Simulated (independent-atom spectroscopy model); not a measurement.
Angle-resolved photoemission from 4.7 nm Cu on Si

Model calculation of the angle-resolved photoelectron peak ratio of a uniform film on a substrate, with effective attenuation lengths from TPP-2M inelastic mean free paths (nominal band gaps) corrected for elastic scattering by the single-scattering albedo, Dirac-Hartree-Slater cross sections, magic-angle geometry in the dipole approximation. Angles are from the surface normal. Film Cu (8.34 g/cm³) on Si (2.33 g/cm³), photon energy 1486.7 eV, peaks Cu 2p3/2 (film) and Si 2s (substrate).

Attenuation lengths: 0.774 nm for the film peak in the film, 1.62 nm for the substrate peak in the film and 2.75 nm in the substrate.

The ratio is R = R∞·[1 − exp(−d/(L_f cos θ))]/exp(−d/(L_s cos θ)), with L_f and L_s the first two lengths and R∞ = 7.750 the ratio of the bulk signals, which holds the third.

| emission angle (°) | film/substrate ratio |
| --- | --- |
| 0 | 142 |
| 10 | 148 |
| 20 | 171 |
| 30 | 223 |
